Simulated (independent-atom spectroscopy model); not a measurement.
## Electron backscattering and penetration of BaLa₂ZnO₅

Material: BaLa₂ZnO₅, density 6.578 g/cm³ (from a DFT-relaxed cell). Simulated by single-scattering Monte Carlo in a thick homogeneous target (6000 tracks per energy, so values carry statistical noise): Dirac partial-wave elastic cross sections of free atoms and continuous slowing down by the Joy-Luo formula, without straggling or secondary electrons. Tracks are followed down to 3 % of the beam energy or 100 eV, whichever is larger.

Beam tilt 0° from the normal.

```tsv
beam (keV)	backscatter coefficient	mean exit energy / beam energy	depth holding 99 % of tracks (nm)	median deposition depth (nm)	radius holding 90 % of exits (nm)
3	0.34	0.71	78	23	38
5	0.35	0.72	160	49	80
10	0.36	0.72	470	140	250
```

Run: 0.80 s of CPU time on 1 thread of Intel(R) Xeon(R) Processor @ 2.60GHz (shared host), peak memory 0.87 GiB.
